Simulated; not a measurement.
According to PBE in a plane-wave PAW code, La3In in the Cu3Au type structure (Pm-3m) relaxes to a = 5.078 Å. In has 12 nearest neighbours from 3.59 Å (cuboctahedral). Against the elements it lies at -0.30 eV/atom, with no fitted shifts.

Electronic character: metallic (no gap).

The first step of the workflow began from a Materials Project structure, measured or hypothetical; the Crystallography Open Database files this formula in space group No. 221, but the cells were not matched. Whether it is the stable phase at ambient conditions was not checked. The cell was relaxed with PBE under the symmetry of its start; its stability against distortions is not shown here. The references are the lowest solids computed at this level, not always the standard phases. Spin–orbit coupling is left out wherever it is not named.

Potentials: the later of the program's two PAW sets.
